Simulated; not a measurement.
# AcMn₂ (AlB2-type structure)

The computed numbers are results of PBEsol, scalar-relativistic (collinear spin) in a plane-wave PAW code at 600 eV, Γ-centred 8×8×8 mesh, 0.05 eV Gaussian smearing. The datasets are the program's generated set soft_2.

```yaml
crystal:
  lattice:
    - [4.19141, 0.00000, 0.00000]
    - [-2.09570, 3.62987, 0.00000]
    - [0.00000, 0.00000, 4.18895]
  atoms:
    - { symbol: Ac, position: [0.00000, 0.00000, 0.00000] }
    - { symbol: Mn, position: [0.33333, 0.66667, 0.50000] }
    - { symbol: Mn, position: [0.66667, 0.33333, 0.50000] }
```

The cell came from substitution into a structure type; no database entry of this phase was matched, which doesn't show that none exists.

Magnetic state: ferromagnetic, site spin moments Ac -0.08; Mn 2.34 μB.

The cell is relaxed to zero pressure at this level.

Path: Γ–M–K–Γ–A–L–H–A | L–M | H–K, with Γ = (0.000, 0.000, 0.000), M = (0.500, 0.000, 0.000), K = (0.333, 0.333, 0.000), A = (0.000, 0.000, 0.500), L = (0.500, 0.000, 0.500), H = (0.333, 0.333, 0.500) in reciprocal vectors of the calculation's cell.

Is it a metal or an insulator, and if it has a gap, where are the band edges on this path?

A metal: bands cross the Fermi level.

Levels between -3 and 4 eV from the Fermi level at the path's named points:
```tsv
point	spin	below E_F (eV)	above E_F (eV)
Γ	up	-2.14 -2.14 -1.74 -1.74 -1.58 -1.58 -1.18 -0.86 -0.86	1.69 1.69 1.95 3.07
Γ	down	-2.23 -0.23 -0.23 -0.20 -0.20	0.01 0.01 0.82 1.12 1.12 2.12 2.12 3.10 3.47
M	up	-2.63 -2.59 -2.34 -1.76 -1.68 -1.54 -1.48 -0.34	0.00 1.03 2.07 2.51 2.83
M	down	-2.91 -2.16 -1.40 -0.93 -0.54 -0.17	0.07 0.22 0.30 1.96 2.00 2.93 3.18 3.32 3.81
K	up	-2.52 -2.52 -2.08 -2.04 -2.04 -1.88 -1.88 -0.82 -0.16	0.30 0.30 0.78 3.06 3.06 3.76
K	down	-2.45 -1.55 -1.55 -0.53 -0.53 -0.08	0.04 0.09 0.09 1.65 1.65 2.28 2.96 3.73 3.99 3.99
A	up	-2.74 -2.60 -2.60 -2.23 -2.23 -1.60 -1.60 -1.34 -0.60 -0.44 -0.44	3.62 3.92 3.92
A	down	-2.70 -2.26 -1.10 -1.10 -0.97 -0.97	0.22 0.22 0.51 1.89 1.89 1.98 3.71
L	up	-2.75 -2.73 -2.35 -2.09 -1.56 -1.06 -0.99 -0.41	0.03 0.18 0.38 0.54 0.63 2.67
L	down	-1.82 -1.12 -0.60 -0.16	0.76 0.86 0.97 0.98 1.17 1.33 1.85 2.01 2.71 3.12
H	up	-2.75 -2.74 -1.47 -1.47 -1.35 -1.35 -0.67 -0.67 -0.22	0.78 1.15 1.15 2.47
H	down	-2.29 -2.29 -1.11 -1.01	0.41 0.41 0.44 0.44 1.41 1.41 1.58 1.58 2.18 2.91 2.98
```

These numbers lack spin–orbit coupling. The run wasn't fully tested for a lower electronic state. The program found that the saved state from which it went on wasn't the lowest. Site moments are of spin, integrated over atomic spheres. Only parallel moments were tried, so the real magnetic order may be another.

The run behind this (3 atoms in its input, 2 SCF iterations) took 34 s (wall time) on 4 threads (processor not recorded). The program was a development build.
